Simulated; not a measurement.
# AcP (zincblende structure)

The computed numbers are results of PBE, scalar-relativistic (no spin polarisation) in a plane-wave PAW code at 600 eV, Γ-centred 10×10×10 mesh, 0.05 eV Gaussian smearing; PAW files: the program's generated set soft_2.

```
CELL_PARAMETERS angstrom
0.00000 3.43372 3.43372
3.43372 0.00000 3.43372
3.43372 3.43372 0.00000
ATOMIC_POSITIONS crystal
Ac 0.00000 0.00000 0.00000
P 0.25000 0.25000 0.25000
```

The cell came from substitution into a structure type; whether the compound takes it is for experiment to say.

The cell above was scaled in volume, its shape and atoms being fixed by the lattice's symmetry. Energies are counted from the cell above.

The cell is relaxed to zero pressure at this level.

| V (Å³/atom) | ΔE (meV/atom) | P from the stress (GPa) |
| --- | --- | --- |
| 38.258 | 17.18 | 2.62 |
| 38.866 | 8.77 | 1.83 |
| 39.675 | 2.04 | 0.85 |
| 40.485 | 0.00 | -0.03 |
| 41.295 | 2.22 | -0.84 |
| 42.104 | 8.33 | -1.57 |
| 43.319 | 24.01 | -2.54 |
| 44.533 | 46.59 | -3.39 |

**Question.** Do the energies and the pressures agree? Compare −ΔE/ΔV between neighbouring points (1 meV/Å³ = 0.1602 GPa) with the mean of their pressures.

**Answer.** 
```
interval (Å³/atom)  −ΔE/ΔV (GPa)  mean P (GPa)
    38.26 to 38.87           2.2           2.2
    38.87 to 39.68           1.3           1.3
    39.68 to 40.48           0.4           0.4
    40.48 to 41.29          -0.4          -0.4
    41.29 to 42.10          -1.2          -1.2
    42.10 to 43.32          -2.1          -2.1
    43.32 to 44.53          -3.0          -3.0
```
They differ by 0.01 GPa at most.

**Question.** What do the two routes give for V0, B0 and B0′?

**Answer.** A third-order Birch–Murnaghan fit of the energies: V0 = 40.45 Å³/atom, B0 = 42 GPa, B0′ = 3.7. A polynomial of P in ln V, with B = −dP/d ln V at P = 0: V0 = 40.46 Å³/atom, B0 = 42 GPa, B0′ = 3.7.

B0·V0 = 42.3 GPa × 40.45 Å³ = 10.68 eV/atom sets the scale: near the minimum ΔE ≈ ½ B0 V0 x², with x = V/V0 − 1, and a pressure of 0.4 GPa squeezes the volume by about 1 %. At the ends of the curve: x = −5.4 % predicts 15.7 meV/atom and the run gives 17.2; x = +10.1 % predicts 54.3 meV/atom and the run gives 46.6. The curve is steeper than the parabola on the compressed side and flatter on the expanded side: the bulk modulus rises with pressure.

 Spin–orbit coupling, which matters for such heavy elements, is left out.

Timing: 8 of the runs behind this (PBE single point; inputs of 2 atoms) needed 6.1 to 47 s of wall time each (median 9.5 s), on 2 threads (processor not recorded). The program was a development build.
